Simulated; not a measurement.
With PBEsol in a plane-wave PAW code, CdTe in the wurtzite structure (P6_3mc) relaxes to a = 4.583 Å, c = 7.515 Å. Cd has 4 nearest neighbours from 2.81 Å (tetrahedral); Te has 4 nearest neighbours from 2.81 Å (tetrahedral). Its formation energy from the elements is -378 meV/atom, with no fitted shifts.

It is gapped at this level: 0.69 eV (direct). The valence maximum lies at Γ and the conduction minimum at Γ. The screened hybrid HSE06 puts the gap at 1.66 eV. Gap from PBEsol with spin–orbit coupling: 0.41 eV. The electron mass is 0.056, 0.060, 0.060 mₑ (principal values).

The bulk modulus is 41.1 GPa. The relaxed-ion elastic constants in GPa are C11 = 60.4, C12 = 34.1, C13 = 27.7, C33 = 70.3, C44 = 11.5. The elastic constants imply a Debye temperature near 158 K.

The workflow started from a Materials Project entry (that database holds measured and hypothetical structures alike); the Crystallography Open Database copy checked does not list it. It is not the phase usual at ambient conditions (space group No. 216). The PBEsol relaxation kept the symmetry of its start; its stability against distortions is not shown here. The references are the lowest solids computed at this level, not always the standard phases. Scalar-relativistic: spin–orbit coupling is off unless named, which matters more the heavier the elements.

Potentials: the earlier of the program's two PAW sets. The files were generated under PBE; for other functionals the program regenerates the frozen cores, and for LDA and PBEsol the local potential too.
